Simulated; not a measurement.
ZnS (NiAs type, P6_3/mmc) under volume change, PBEsol (plane waves, PAW), shape and atoms relaxed at each volume.

```tsv
V (Å³/atom)	E − E(relaxed) (meV/atom)	P (GPa)	gap on the k-mesh (eV)
14.564	47.5	11.50	0.16
15.044	___	___	___
15.524	4.7	3.22	0.24
16.004	0.0	0.01	0.28
16.484	___	___	___
16.964	15.9	-5.03	0.32
17.444	34.0	-6.99	0.34
```

### Question
Complete the blanks.

### Answer

- 16.484, E − E(relaxed) (meV/atom): 4.2
- 16.484, P (GPa): -2.72
- 16.484, gap on the k-mesh (eV): 0.31
- 15.044, E − E(relaxed) (meV/atom): 19.9
- 15.044, P (GPa): 7.02
- 15.044, gap on the k-mesh (eV): 0.20

### Question
What does a third-order Birch–Murnaghan fit give for V₀, B₀ and B′?

### Answer
V₀ = 16.01 Å³/atom, B₀ = 98.5 GPa, B′ = 4.5.

The start of the workflow was typed in or built on a structure type; neither database checked (COD, Materials Project) lists it. It is not the phase usual at ambient conditions (space group No. 186, 216). Symmetry was held in the PBEsol relaxation; phonons show weakly imaginary modes.

Potentials: the earlier of the program's two PAW sets. The files were generated under PBE; for other functionals the program regenerates the frozen cores, and for LDA and PBEsol the local potential too.
